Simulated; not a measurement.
Relaxed-ion elastic tensor of Te (simple cubic, Pm-3m) in GPa (Voigt order), PBEsol (plane waves, PAW); density 6.78 g/cm³, 31.25 Å³ per atom.

```
      1     2     3    4    5    6
-  ----  ----  ----  ---  ---  ---
1   107  33.9  33.9  0.0  0.0  0.0
2  33.9   107  33.9  0.0  0.0  0.0
3  33.9  33.9   107  0.0  0.0  0.0
4   0.0   0.0   0.0  1.4  0.0  0.0
5   0.0   0.0   0.0  0.0  1.4  0.0
6   0.0   0.0   0.0  0.0  0.0  1.4
```

Problem. Is the crystal mechanically stable?

Solution. On the edge, within the error: the smallest eigenvalue of C is 1.4 GPa.

Problem. Work out the Voigt and Reuss bounds. Is their mean of use?

Solution. K_V = 58.3, K_R = 58.3; G_V = 15.5, G_R = 2.3 GPa. The bounds lie so far apart that a Hill average or a Debye temperature from it would say little.

The start of the workflow was typed in or built on a structure type; neither database checked (COD, Materials Project) lists it. It is not the phase usual at ambient conditions (space group No. 152). Symmetry was held in the PBEsol relaxation; whether a distortion lowers the energy is not shown. As this level gives no gap, shear constants depend on the k-mesh and smearing (Fermi–Dirac, 0.1 eV here). Scalar-relativistic: spin–orbit coupling is off unless named, which matters more the heavier the elements.

Potentials: the earlier of the program's two PAW sets. The files were generated under PBE; for other functionals the program regenerates the frozen cores, and for LDA and PBEsol the local potential too.
